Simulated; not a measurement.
AlN in space group P4_2/mnm (No. 136; Al on 4g, N on 4f) at seven volumes, the unnamed program at the PBEsol level (PAW), shape and atoms relaxed at each. One row is withheld.

```csv
V (Å³/atom),P (GPa),gap on the k-mesh (eV)
9.910,20.77,4.34
10.237,12.90,4.15
10.564,6.01,3.96
10.890,0.00,3.76
11.217,-5.23,3.57
11.544,?,?
11.870,-13.71,3.20
```

Fit the shown pressures and predict the withheld one.

Third-order Birch–Murnaghan: P = (3/2)B₀(x^(7/2) − x^(5/2))[1 + (3/4)(B′ − 4)(x − 1)] with x = (V₀/V)^(2/3). Least squares on the six rows gives V₀ = 10.891 Å³/atom, B₀ = 186.1 GPa, B′ = 3.58. At V = 11.544, x = 0.9619 and P = -9.76 GPa. The run itself gave -9.77 GPa.

Do the same for the gap.

A parabola in y = ln(V/V₀) gives E_g = 3.76 + (-6.4)y + (-2)y² eV; at y = 0.0582 that is 3.38 eV. The run gave 3.38 eV.

The start of the workflow was typed in or built on a structure type; neither database checked (COD, Materials Project) lists it. It is not the phase usual at ambient conditions (wurtzite, space group No. 186). The PBEsol relaxation kept the symmetry of its start; whether a distortion lowers the energy is not shown.

Potentials: the earlier of the program's two PAW sets. The files were generated under PBE; for other functionals the program regenerates the frozen cores, and for LDA and PBEsol the local potential too.
